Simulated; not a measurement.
BaCuSb:
```yaml
crystal:
  lattice:
    - [4.62325, 0.00000, 0.00000]
    - [-2.31163, 4.00385, 0.00000]
    - [0.00000, 0.00000, 9.59128]
  atoms:
    - { symbol: Ba, position: [0.00000, 0.00000, 0.50000] }
    - { symbol: Ba, position: [0.00000, 0.00000, 0.00000] }
    - { symbol: Cu, position: [0.66667, 0.33333, 0.75000] }
    - { symbol: Cu, position: [0.33333, 0.66667, 0.25000] }
    - { symbol: Sb, position: [0.33333, 0.66667, 0.75000] }
    - { symbol: Sb, position: [0.66667, 0.33333, 0.25000] }
```

Relaxed with PBE. Special points in fractions of this cell's reciprocal vectors: Γ (0.000, 0.000, 0.000); M (0.500, 0.000, 0.000); K (0.333, 0.333, 0.000); A (0.000, 0.000, 0.500); L (0.500, 0.000, 0.500); H (0.333, 0.333, 0.500).

**Question.** List the band energies nearest the Fermi level at these points for DFT-PBE with PAW potentials.

**Answer.** In eV from the Fermi level; about four levels below and three above (degenerate sets whole), none deeper than 8.9 eV; points with the same levels are listed once.

| k | below | above |
|---|---|---|
| Γ | -2.69 -1.15 -0.49 -0.49 | 0.18 0.18 0.42 |
| M | -1.57 -1.26 -0.99 -0.09 | 0.15 2.27 2.68 |
| K | -2.59 -2.59 -2.19 -1.21 -1.21 | 0.80 0.80 2.19 2.19 |
| A | -0.22 -0.22 -0.22 -0.22 | 0.88 0.88 1.83 1.83 |
| L | -1.63 -1.63 -1.26 -1.26 | 0.28 0.28 1.56 1.56 |
| H | -2.60 -2.60 -1.19 -1.19 | 0.57 0.57 3.21 3.21 |

Space group P6_3/mmc. The first step of the workflow began from a Materials Project structure, measured or hypothetical; the Crystallography Open Database copy checked does not list it. With Cu and Sb taken as one species the cell has the higher symmetry P6/mmm, so it may be an ordered model of a mixed-site phase. Whether it is the stable phase at ambient conditions was not checked. The cell was relaxed with PBE under the symmetry of its start; whether a distortion lowers the energy is not shown. No spin polarisation was allowed. Spin–orbit coupling is left out wherever it is not named.

Potentials: the later of the program's two PAW sets.
